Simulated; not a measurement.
A starting guess for CsI:

```xyz
2
Lattice="4.5667 0.0000 0.0000 0.0000 4.5667 0.0000 0.0000 0.0000 4.5667" Properties=species:S:1:pos:R:3 pbc="T T T"
Cs     0.0000     0.0000     0.0000
I      2.2833     2.2833     2.2833
```

**Question.** What pressure does DFT-LDA with PAW potentials find here?

**Answer.** -1.4 GPa.

**Question.** Cell and atoms are relaxed under the start's symmetry. What changes?

**Answer.** The volume shrinks by 10.4 % and the energy changes by -24 meV/atom; space group Pm-3m. Structure at the end of this first relaxation, on a coarse k-mesh:
```xyz
2
Lattice="4.4022 0.0000 0.0000 0.0000 4.4022 0.0000 0.0000 0.0000 4.4022" Properties=species:S:1:pos:R:3 pbc="T T T"
Cs     0.0000     0.0000     0.0000
I      2.2011     2.2011     2.2011
```

The LDA relaxation kept the symmetry of its start. Spin–orbit coupling is left out wherever it is not named.

Potentials: the later of the program's two PAW sets.
